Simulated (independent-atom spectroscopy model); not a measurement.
# X-ray reflectivity of Zr / Nb / SnO₂ / Al₂O₃

Simulated: specular X-ray reflectivity by Parratt recursion with Névot-Croce roughness and Henke factors; no beam divergence or background; θ is the grazing angle of incidence, not 2θ. Photon energy 17479.3 eV; layers from the top.

```csv
layer,density (g/cm³),thickness (nm),roughness of its top (nm)
Zr,6.36,49.7,0.71
Nb,7.73,7.92,0.73
SnO₂,6.25,20.2,0.25
Al₂O₃,3.95,substrate,0.71
```

(θ (°), log₁₀ R): (0.060, -0.01), (0.070, -0.01), (0.080, -0.01), (0.090, -0.01), (0.100, -0.01), (0.110, -0.01), (0.120, -0.02), (0.130, -0.02), (0.140, -0.03), (0.150, -0.08), (0.160, -0.25), (0.170, -0.81), (0.180, -0.77), (0.190, -1.02), (0.200, -1.06), (0.210, -1.87), (0.220, -1.44), (0.230, -1.54), (0.240, -2.44), (0.250, -1.52), (0.260, -2.35), (0.270, -2.12), (0.280, -2.32), (0.290, -2.16), (0.300, -2.59), (0.310, -2.46), (0.320, -2.55), (0.330, -2.61), (0.340, -2.53), (0.350, -3.48), (0.360, -2.49), (0.370, -2.77), (0.380, -3.40), (0.390, -3.05), (0.400, -2.88), (0.410, -2.99), (0.420, -4.31), (0.430, -2.88), (0.440, -3.04), (0.450, -4.24), (0.460, -3.35), (0.470, -3.42), (0.480, -3.49), (0.490, -4.11), (0.500, -3.57), (0.510, -3.49), (0.520, -4.38), (0.530, -3.67), (0.540, -3.95), (0.550, -4.16), (0.560, -3.80), (0.570, -4.25), (0.580, -4.28), (0.590, -4.30), (0.600, -4.01), (0.610, -4.17), (0.620, -5.29), (0.630, -3.96), (0.640, -4.10), (0.650, -5.85)

The reflectivity stays below one half from 0.17° on. Away from its ends the grid shows 16 minima deeper than 0.02 in log₁₀ R, and log₁₀ R is -5.8 at 0.65°. Above the critical angle this step would barely resolve the fastest fringes.
